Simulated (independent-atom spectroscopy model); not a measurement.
## LiInRh: ion backscattering

Material: LiInRh, density 8.014 g/cm³ (from a DFT-relaxed cell). Simulated ion backscattering from a thin film (Rutherford cross sections with L'Ecuyer screening, mean atomic weights, no energy loss or resonances); ideal resolution, and atoms about as light as the ion give no peak.

Conditions: 2 MeV ⁴He ions, scattering angle 170°.

```csv
energy (keV),assignment,relative intensity,kinematic factor,cross section (b/sr)
147,Li,0.17,0.0733,0.00533
1714,Rh,84.4,0.8569,2.64
1741,In,100.0,0.8707,3.12
```
